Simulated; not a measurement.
(001) slab cut from the bulk of Al₃Ru₂, 15 Å of vacuum:

```yaml
crystal:
  lattice:
    - [3.10156, 0.00000, 0.00000]
    - [0.00000, 3.10156, 0.00000]
    - [0.00000, 0.00000, 22.17979]
  atoms:
    - { symbol: Al, position: [0.50000, 0.50000, 0.33815] }
    - { symbol: Ru, position: [0.00000, 0.00000, 0.40676] }
    - { symbol: Al, position: [0.50000, 0.50000, 0.46368] }
    - { symbol: Al, position: [0.00000, 0.00000, 0.53632] }
    - { symbol: Ru, position: [0.50000, 0.50000, 0.59324] }
    - { symbol: Al, position: [0.00000, 0.00000, 0.66185] }
```

Method: DFT PBE, scalar-relativistic, plane waves, PAW. Plane waves to 420 eV, a k mesh through Γ of 11×11×1 on the computed 6-atom cell and Gaussian smearing (0.10 eV); no spin polarisation. The cell repeats along c with a dipole correction in the vacuum.

This base run converges in 9 iterations with a largest force of 0.895 eV/Å and a work function of 3.43 eV on the top face.

One setting at a time is then changed, some of them on purpose to poor values; changes count from the base run, energies are extrapolated to zero smearing, atoms stay where they are, and risky runs are capped at 50 to 100 iterations. The slab isn't stoichiometric (Al2Ru).

Task: What does each change do? cutoff 360 eV; occupations fermi-dirac 0.3 eV; the slab thickened to 11 atoms (same faces, atoms at the bulk's places); vacuum of 5 Å; occupations fermi-dirac 0.025 eV; at most 2 SCF iterations; cutoff 700 eV.

Result:
```
                                                                 change outcome SCF iterations  ΔE (meV/atom)  Δφ top (eV) largest force (eV/Å) largest change of a force (eV/Å)
                                                          cutoff 360 eV  converged with warnings               9           +4.5         0.00                 0.897                             0.003
                                         occupations fermi-dirac 0.3 eV                converged               8           +2.0        +0.35                 0.868                             0.081
the slab thickened to 11 atoms (same faces, atoms at the bulk's places) converged              10                       -0.03                 1.253
                                                          vacuum of 5 Å  converged with warnings               9          -12.2        -0.59                 0.841                             0.215
                                       occupations fermi-dirac 0.025 eV                converged              10           +0.2        -0.02                 0.921                             0.025
                                               at most 2 SCF iterations not converged               2
                                                          cutoff 700 eV                converged               9           -1.3         0.00                 0.894                             0.001
```

In some of the runs (vacuum 5) charge leaks into the vacuum, so their work functions can be off.

Cost: 8 runs of about 2 core-minutes in all, on Arm Neoverse V2 (shared hosts).